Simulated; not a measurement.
In PBE+D3(BJ) in a plane-wave PAW code, BN in the hexagonal phase (P6_3/mmc; B on 2b, N on 2d) relaxes to a = 2.506 Å, c = 6.657 Å. B has 3 nearest neighbours from 1.45 Å (trigonal planar); N has 3 nearest neighbours from 1.45 Å (trigonal planar). Its formation energy from the elements is -1.24 eV/atom, with no fitted shifts.

It is gapped at this level: 3.63 eV (smallest direct gap 3.64 eV). The electron mass is 0.48, 0.48, 0.79 mₑ (principal values).

An equation-of-state fit gives a bulk modulus of 27.0 GPa.

The start of the workflow was typed in or built on a structure type. Its sites differ from those of the usual phase in this space group: another stacking or structure type. Symmetry was held in the PBE+D3(BJ) relaxation; its stability against distortions is not shown here. The volume moved by 54 % from the start of the relaxation. The references are the lowest solids computed at this level, not always the standard phases (solids in place of the gases).

Potentials: the later of the program's two PAW sets.
